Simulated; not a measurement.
Cs2S:
```yaml
crystal:
  lattice:
    - [5.72402, 0.00000, 0.00000]
    - [-2.86201, 4.95714, 0.00000]
    - [0.00000, 0.00000, 7.64584]
  atoms:
    - { symbol: Cs, position: [0.00000, 0.00000, 0.00000] }
    - { symbol: Cs, position: [0.00000, 0.00000, 0.50000] }
    - { symbol: S, position: [0.33333, 0.66667, 0.25000] }
    - { symbol: S, position: [0.66667, 0.33333, 0.75000] }
    - { symbol: Cs, position: [0.66667, 0.33333, 0.25000] }
    - { symbol: Cs, position: [0.33333, 0.66667, 0.75000] }
```

Relaxed with PBEsol.

**Question.** Give charges and volumes of the independent atoms from Bader basins, DFT-PBEsol with PAW potentials.

**Answer.** 

```tsv
atom	Bader charge (e)	Bader volume (Å³)
Cs1	+0.73	35.1
S3	-1.40	39.3
Cs5	+0.68	34.0
```

Space group P6_3/mmc. The workflow started from an entry of the Crystallography Open Database (COD), which files this formula under 2 space groups. Its standing as an ambient phase is unchecked. The PBEsol relaxation kept the symmetry of its start; whether a distortion lowers the energy is not shown. The volume moved by -31 % from the start of the relaxation. The volume fell by over 15 % from the filed cell, which may lack light atoms or belong to other conditions. Spin–orbit coupling is left out wherever it is not named.

Potentials: the later of the program's two PAW sets.
